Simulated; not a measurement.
## Sn2TeAs2 and its competing phases

These are results of an electronic-structure code, DFT PBE, scalar-relativistic, plane waves, PAW, not measurements. Settings: cutoff 420 eV, Γ-centred meshes spaced at most about 0.3 Å⁻¹, and about 0.25 Å⁻¹ or finer for metals (2π included), Gaussian smearing. No spin polarisation.

The zero of energy is the elements' standard structures at the same level; no fitted shifts are applied. The references include grey tin.

All energies are static (0 K, no zero-point motion). Spin–orbit coupling, which can matter for Te, is left out. In Sn4As3 R-3m an odd number of electrons in the primitive cell allows no gap without spin; a larger cell or a magnetic state could open one. The reference forms of As and Te are held partly by dispersion forces, which this level lacks.

The competitors are the elements and 10 reference phases of this chemical system (from databases or known types, among them Sn3As, Sn3As4, Sn3Te, Sn4As3, SnAs, SnTe, SnTe3, Te3As2), relaxed at the same level; other known phases may be missing.

The candidate was reached from: random cell.

```
CELL_PARAMETERS angstrom
5.36917 0.00000 0.00000
-2.68459 4.64984 0.00000
0.00000 0.00000 5.79783
ATOMIC_POSITIONS crystal
Sn 0.33333 0.66667 0.00000
Sn 0.66667 0.33333 0.00000
Te 0.00000 0.00000 0.00000
As 0.33333 0.66667 0.50000
As 0.66667 0.33333 0.50000
```

**Question.** Into what would it decompose?

**Answer.** Its formation energy is 0.287 eV/atom. The lowest competing mixture at this composition is this:

| phase | space group | source | share of atoms | ΔE_f (eV/atom) |
| --- | --- | --- | --- | --- |
| As | - | element | 0.2500 | -0.0010 |
| Sn4As3 | R-3m (No. 166) | COD | 0.3500 | -0.074 |
| SnTe | Fm-3m (No. 225) | Materials Project | 0.4000 | -0.288 |

The lowest database cell of As (-0.0010) lies slightly below the reference, hence the non-zero entry.

The mixture lies at -0.141 eV/atom, and the candidate lies 0.43 eV/atom above it. The candidate matches no cell in the subsets of the Crystallography Open Database and the Materials Project at hand. The margin is far too high for a likely synthesis.
